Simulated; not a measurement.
Relaxing TiTl3

Computed with an electronic-structure code, DFT PBEsol, scalar-relativistic, plane waves, PAW. Run with 420 eV cutoff, 14×14×14 k-mesh, Gaussian smearing of 0.10 eV, no spin polarisation.

What was changed in ZrAl3: Al → Tl, Zr → Ti on all its sites, cell and atoms relaxed.

Spin–orbit coupling is left out, which can shift energies with elements as heavy as these.

Command:

```bash
dft run input.yaml --threads 1 --pin off --max-ram 2560MiB --backend cpu --events-out ev --progress --plain --runs-dir out
```

Input:

```yaml
crystal:
  lattice:
    - [-2.1042275271, 2.1042275271, 4.7900623174]
    - [2.1042275271, -2.1042275271, 4.7900623174]
    - [2.1042275271, 2.1042275271, -4.7900623174]
  atoms:
    - { symbol: Ti, position: [0.0, 0.0, 0.0] }
    - { symbol: Tl, position: [0.5, 0.5, 0.0] }
    - { symbol: Tl, position: [0.75, 0.25, 0.5] }
    - { symbol: Tl, position: [0.25, 0.75, 0.5] }
basis:
  ecutwfc: 420
kpoints:
  mp_grid: { grid: [14, 14, 14] }
hamiltonian:
  xc: pbesol
scf:
  occupations: { method: gaussian, width: 0.1 }
output:
  forces: true
  stress: true
  eigenvalues: true
relax:
  adjacent_minimum: "off"
  f_tol: 0.01
  max_steps: 60
  cell: { stress_tol: 0.1 }
```

F is the free energy. Steps run on the plane waves of an earlier cell, but the last one, and at times one on the way, on a freshly chosen basis, so a repeated geometry can differ a little in energy.

Steps:

```tsv
step	F − F(1) (eV)	largest force component (eV/Å)	V (Å³/atom)	P (GPa)
1	0.0000	0.000	21.209	5.06
2	-0.0438	0.000	23.672	-2.75
3	-0.0825	0.000	22.754	-0.43
4	-0.0835	0.000	22.593	0.05
5	-0.0853	0.000	22.593	0.04
```

Relaxed structure:

```
CELL_PARAMETERS angstrom
-2.13687 2.13687 4.94780
2.13687 -2.13687 4.94780
2.13687 2.13687 -4.94780
ATOMIC_POSITIONS crystal
Ti 0.00000 0.00000 0.00000
Tl 0.50000 0.50000 0.00000
Tl 0.75000 0.25000 0.50000
Tl 0.25000 0.75000 0.50000
```

It takes space group I4/mmm (No. 139, tetragonal). The conventional cell has a = 4.274 Å, b = 4.274 Å, c = 9.896 Å, α = 90.00°, β = 90.00°, γ = 90.00°. Ti (site symmetry 4/mmm) is surrounded by 12 Tl at 3.02 to 3.27 Å. Tl (site symmetry 4/mmm) has 4 Ti at 3.02 Å and 8 Tl at 3.27 Å as nearest neighbours. Around Tl (site symmetry -4m2) lie 8 Tl at 3.02 to 3.27 Å and 4 Ti at 3.27 Å.

The run converged. Time: 6.1 min on 1 thread of Arm Neoverse N1, with other jobs on the host, peak memory 0.75 GiB.